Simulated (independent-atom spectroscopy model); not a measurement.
Model calculation of the angle-resolved photoelectron peak ratio of a uniform film on a substrate, with effective attenuation lengths from TPP-2M inelastic mean free paths (nominal band gaps) corrected for elastic scattering by the single-scattering albedo, Dirac-Hartree-Slater cross sections, magic-angle geometry in the dipole approximation. Angles are from the surface normal. Film ZnSe (4.8 g/cm³) on GaN (6.15 g/cm³), photon energy 5414.7 eV, peaks Se 2p3/2 (film) and Ga 2s (substrate).

Attenuation lengths: 5.54 nm for the film peak in the film, 5.70 nm for the substrate peak in the film and 5.36 nm in the substrate.

**Question.** The model is R = R∞·[1 − exp(−d/(L_f cos θ))]/exp(−d/(L_s cos θ)), with L_f and L_s the lengths of the film and substrate peaks in the film, and R∞ = 0.6835 the ratio of the two bulk signals. How thick is the film?

| emission angle (°) | film/substrate ratio |
| --- | --- |
| 0 | 0.0753 |
| 10 | 0.0765 |
| 20 | 0.0803 |
| 30 | 0.0876 |
| 40 | 0.0998 |
| 45 | 0.109 |
| 50 | 0.120 |
| 55 | 0.136 |

**Answer.** d = 0.58 nm. At normal emission 1 − exp(−d/L_f) = 0.0995 and exp(−d/L_s) = 0.903, which gives R ≈ 0.0753.
